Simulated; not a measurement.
A starting guess for HfGeO$_{3}$:

```yaml
crystal:
  lattice:
    - [4.05580, 0.00000, 0.00000]
    - [0.00000, 4.05580, 0.00000]
    - [0.00000, 0.00000, 4.48070]
  atoms:
    - { symbol: Hf, position: [0.50000, 0.50000, 0.58251] }
    - { symbol: Ge, position: [0.00000, 0.00000, 0.12359] }
    - { symbol: O, position: [0.00000, 0.50000, 0.49416] }
    - { symbol: O, position: [0.50000, 0.00000, 0.49416] }
    - { symbol: O, position: [0.50000, 0.50000, 0.99578] }
```

Q: What pressure and largest force component does the unnamed program at the r²SCAN level (PAW) find here?

A: -6.3 GPa and 2.57 eV/Å.

Q: Cell and atoms are relaxed under the start's symmetry. What changes?

A: The volume shrinks by 7.0 % and the energy changes by -192 meV/atom; space group P4mm. Structure at the end of this first relaxation, on a coarse k-mesh:
```yaml
crystal:
  lattice:
    - [4.01572, 0.00000, 0.00000]
    - [0.00000, 4.01572, 0.00000]
    - [0.00000, 0.00000, 4.25014]
  atoms:
    - { symbol: Hf, position: [0.50000, 0.50000, 0.56762] }
    - { symbol: Ge, position: [0.00000, 0.00000, 0.19395] }
    - { symbol: O, position: [0.00000, 0.50000, 0.45564] }
    - { symbol: O, position: [0.50000, 0.00000, 0.45564] }
    - { symbol: O, position: [0.50000, 0.50000, 0.01735] }
```

The start of the workflow was typed in or built on a structure type; neither database checked (COD, Materials Project) lists it. Its standing as an ambient phase is unchecked. The r²SCAN relaxation kept the symmetry of its start; its stability against distortions is not shown here. The run is not spin-polarised. Scalar-relativistic: spin–orbit coupling is off unless named, which matters more the heavier the elements.

Potentials: the later of the program's two PAW sets.
